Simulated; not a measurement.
Question: Each is relaxed and computed with plane-wave PAW PBE. Which is the only metal?
A) WS2, P6_3/mmc (W on 2c, S on 4f)
B) WC, P6/mmm (W on 3f, C on 1a, C on 2d)
C) SiC, P6_222 (Si on 3d, C on 3c)
D) Te2W, R3m (W on 3a, Te on 3a, Te on 3a)

Answer: B, WC, P6/mmm (W on 3f, C on 1a, C on 2d). WC: metal; SiC: gap 0.87 eV (indirect); Te2W: gap 1.06 eV; WS2: gap 1.63 eV (indirect). Constructed cells (a structure type filled with these elements, in neither database checked): WC, P6/mmm (W on 3f, C on 1a, C on 2d); SiC, P6_222 (Si on 3d, C on 3c); Te2W, R3m (W on 3a, Te on 3a, Te on 3a). Not the usual ambient phase: Te2W, R3m (ordinary WTe2 is an orthorhombic semimetal with distorted layers); WC, P6/mmm (W on 3f, C on 1a, C on 2d); SiC, P6_222 (Si on 3d, C on 3c). Relaxed far from the usual cell of the phase: WS2, P6_3/mmc (W on 2c, S on 4f). Weakly bound layers, chains or molecules computed without a dispersion correction, so cells and soft constants are ill determined: Te2W, R3m (W on 3a, Te on 3a, Te on 3a); WS2, P6_3/mmc (W on 2c, S on 4f). All cells were relaxed under the symmetry of their starts (and spin orders); stability against distortions was not tested throughout. Rows with no word on spin ran without spin polarisation. Scalar-relativistic: spin–orbit coupling is off unless named, which matters more the heavier the elements.

Potentials: the later of the program's two PAW sets.
